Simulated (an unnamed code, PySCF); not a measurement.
Problem. Find candidates with mean static polarisability 59 to 79 bohr³ (M06-2X/def2-TZVPD, PySCF); atomisation energy De 68 to 100 kcal/mol (CCSD(T)/CBS(def2-TZVPPD,def2-QZVPPD), the unnamed code); dipole moment 2.1 to 2.7 D (PBE/def2-TZVPD, PySCF).

Solution. Several could match; the one computed here: 

```
substance                               mean static polarisability  atomisation energy De  dipole moment                                                                                                                                                            conditions
--------------------------------------  --------------------------  ---------------------  -------------  --------------------------------------------------------------------------------------------------------------------------------------------------------------------
BrSn (SMILES [Br][Sn], multiplicity 2)                  70.0 bohr³          81.4 kcal/mol         2.43 D  gas phase, geometry PBE0-D3(BJ)/def2-TZVP; geometry B3LYP-D3(BJ)/def2-TZVP (unnamed code). Frozen core, no spin-orbit coupling; gas phase, geometry B3LYP-D3(BJ)/def2-TZVP
```

Stability and synthesis are not judged here.
